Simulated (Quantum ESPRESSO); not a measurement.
Li₉S₃N: field gradients at the nuclei

```xyz
13
Lattice="5.4558 0.0000 0.0000 0.0000 5.4558 0.0000 0.0000 0.0000 5.4558" Properties=species:S:1:pos:R:3 pbc="T T T"
Li     4.2726     1.1831     4.2726
Li     1.1831     4.2726     1.1831
Li     4.2726     4.2726     4.2726
Li     1.1831     1.1831     1.1831
Li     1.1831     4.2726     4.2726
Li     4.2726     1.1831     1.1831
Li     1.1831     1.1831     4.2726
Li     4.2726     4.2726     1.1831
Li     2.7279     2.7279     2.7279
S      2.7279     2.7279     0.0000
S      0.0000     2.7279     2.7279
S      2.7279     0.0000     2.7279
N      0.0000     0.0000     0.0000
```
The geometry is a computed Materials Project entry, not a measured one. It is Li9S3N in Pm-3m; whether this form has been observed was not checked. Stability against distortions was not tested.

Computed: field gradients by a PBE PAW density (pw.x of a modified build of Quantum ESPRESSO, JTH datasets) with the all-electron reconstruction of Petrilli and co-workers, 25 Ha, k-mesh 4×4×4 through Γ.

| site | site symmetry | Vzz (a.u.) | η_Q | ∣C_Q∣ (MHz) |
|---|---|---|---|---|
| Li1 (atoms 1, 2, 3, 4, 5, 6, …) | 3m | -0.031 | 0.00 | 0.29 (⁷Li) |
| Li2 (atom 9) | m-3m | 0 | – | 0 (⁷Li) |
| S (atoms 10, 11, 12) | 4/mmm | 0.205 | 0.00 | 3.27 (³³S) |
| N (atom 13) | m-3m | 0 | – | 0 (¹⁴N) |

Quadrupole moments taken as inputs (sizes, barn, from the tables of PySCF and pymatgen): ⁷Li 0.0401, ³³S 0.0678, ¹⁴N 0.0204.

Principal values are ordered |Vxx| ≤ |Vyy| ≤ |Vzz|, η = (Vxx − Vyy)/Vzz, and C_Q = eQVzz/h is given by its size. Cores are frozen. Against all-electron runs on small test molecules, this scheme's |Vzz| missed by +6 % on Li, −3 % on S.
